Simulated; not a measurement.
Relaxed four-layer slab of WSe₂, with vacuum between its periodic images (space group P-3m1):

```
CELL_PARAMETERS angstrom
      3.24924     0.00000     0.00000
     -1.62462     2.81392     0.00000
      0.00000     0.00000    34.56407
ATOMIC_POSITIONS crystal
  W  0.66667 0.33333 0.90725
  W  0.33333 0.66667 0.09275
  W  0.66667 0.33333 0.27808
  W  0.33333 0.66667 0.72192
  Se 0.33333 0.66667 0.95548
  Se 0.66667 0.33333 0.04452
  Se 0.33333 0.66667 0.32622
  Se 0.66667 0.33333 0.67378
  Se 0.66667 0.33333 0.77016
  Se 0.33333 0.66667 0.22984
  Se 0.66667 0.33333 0.14098
  Se 0.33333 0.66667 0.85902
```

A phonon eigenvector at Γ is frozen into this cell: atom i moves by Q times the vector below, so Q is the largest atomic displacement, in Å. The cell is held. It is one choice among 4 patterns that are degenerate or very nearly so.

```
atom      x       y      z
----  -----  ------  -----
W1    0.000   0.464  0.000
W2    0.000   0.858  0.000
W3    0.000  -0.046  0.000
W4    0.000  -0.027  0.000
Se5   0.000  -0.540  0.000
Se6   0.000  -1.000  0.000
Se7   0.000   0.055  0.000
Se8   0.000   0.032  0.000
Se9   0.000   0.032  0.000
Se10  0.000   0.054  0.000
Se11  0.000  -1.000  0.000
Se12  0.000  -0.541  0.000
```

Computed with LDA (plane waves to 420 eV, PAW, scalar-relativistic). k mesh 9×9×1 (Γ-centred), Fermi-Dirac smearing 0.05 eV. The energy includes the smearing's −TS. Spin-orbit coupling is left out, though W is heavy. This structure of WSe2 comes from the Materials Project and wasn't matched to a measured cell, so whether it has been observed is unchecked; the measured ambient cells at hand have space group No. 194. WSe2 is run without spin polarisation. WSe2 was relaxed with its symmetry unable to fall. ΔE is measured from the undisplaced structure.

```tsv
Q (Å)	ΔE (meV/cell)
-0.180	1290
-0.120	595
-0.060	153
0.000	0
0.060	157
0.120	632
0.180	1423
```

Question: Which DFPT wavenumber at Γ belongs to this mode?
A) 175 cm⁻¹
B) 309 cm⁻¹
C) 248 cm⁻¹
D) 15 cm⁻¹

Answer: C, 248 cm⁻¹. The curvature of the scan gives 249 cm⁻¹

(For displaced atoms, the force is minus the slope of the energy, and its curvature is a force constant, which sets phonon frequencies.)
